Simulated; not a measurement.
Task: Monolayer TaGe2P4 (MA2Z4 (prismatic core, outer Z over the empty site)-type, P-6m2 in the vacuum cell, 7 atoms) is relaxed with the unnamed program at the PBE level (PAW). What in-plane lattice and thickness result?

Result: a = 3.621 Å; 9.65 Å between the outermost nuclei.

Electronic character: metallic. Work function: 5.32 eV. Gap with spin–orbit coupling: none.

The layer was typed in or built on a layer type; whether it exists free-standing was not checked. Symmetry was held in the PBE relaxation; its stability against distortions is not shown here. The workflow began spin-polarised and lost its moments. The cell computed holds only one Ta atom, so no antiferromagnetic order was within reach. Scalar-relativistic: spin–orbit coupling is off unless named, which matters more the heavier the elements.

Potentials: the later of the program's two PAW sets.
